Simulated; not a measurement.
HfTe (CsCl type), relaxed with PBE (plane waves, PAW): a = b = c = 3.542 Å, α = β = γ = 90.00°.

| Property | Result |
|---|---|
| ΔH_f (eV/atom) | -0.52 |
| B₀ by P(V) fit (GPa) | 107 |

Problem. The same phase is relaxed and computed with r²SCAN in the same code. What are the cell and these values now?

Solution. a = 3.531 Å, b = 3.531 Å, c = 3.531 Å, α = 90.00°, β = 90.00°, γ = 90.00°.

- ΔH_f (eV/atom) = -0.58
- B₀ by P(V) fit (GPa) = 114

Constructed cells (a structure type filled with these elements, in neither database checked): HfTe, CsCl type. All cells were relaxed under the symmetry of their starts (and spin orders); stability against distortions was not tested throughout. Named crystals with no word on spin ran without spin polarisation. Spin–orbit coupling is left out wherever it is not named.

Potentials: the earlier of the program's two PAW sets. The files were generated under PBE; for other functionals the program regenerates the frozen cores, and for LDA and PBEsol the local potential too.

The program is a plane-wave DFT code.

Formation energies count from the lowest solids of the elements computed at the same level, not from gases.
